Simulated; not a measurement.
This input for RaF2 in the fluorite structure was spoiled on purpose:

```yaml
crystal:
  lattice:
    - [0.0, 3.2210957284, 3.2210957284]
    - [3.2210957284, 0.0, 3.2210957284]
    - [3.2210957284, 3.2210957284, 0.0]
  atoms:
    - { symbol: Ra, position: [0.0, 0.0, 0.0] }
    - { symbol: F, position: [0.25, 0.25, 0.25] }
    - { symbol: F, position: [0.75, 0.75, 0.75] }
basis:
  ecutwfc: "30 meV"
  ecutrho_ratio: 5
kpoints:
  mp_grid: { grid: [10, 10, 10] }
hamiltonian:
  xc: pbe
scf:
  occupations: { method: gaussian, width: 0.05 }
  max_iter: 60
output:
  forces: true
  stress: true
```

Launched as:
```sh
dft run input.yaml --threads 2 --pin off --max-ram 2662MiB --backend cpu --events-out ev --progress --plain --runs-dir out
```

Q: What is wrong with it?

A: A cutoff in the wrong unit. Against the sound input: basis.ecutwfc: 600 → "30 meV" (the cap on iterations is only a precaution).

What the program printed:

```
Error: inconsistent input (basis.ecutwfc, kpoints): the smallest per-k basis holds n_pw = 0 plane waves (k-point 1, counted from 0 among those solved) but the deck needs at least 18 band(s) per channel, and no run solves more bands than the smallest per-k basis has plane waves; raise basis.ecutwfc until the smallest per-k basis, which caps the automatic band count, holds at least 18 plane waves
```

The input was refused before any iteration.  The run before the change (PBE, 600 eV, 10×10×10 mesh) gave:

| run | P (GPa) | gap on the mesh (eV) | cell moment (μB) | largest force component (eV/Å) |
| --- | --- | --- | --- | --- |
| sound | 0.0 | 5.95 | – | 0.000 |

The start was a prototype's sites filled with these elements; the Crystallography Open Database holds the compound in this structure.

Of that run: Semilocal functionals underestimate band gaps, commonly by a third or more.
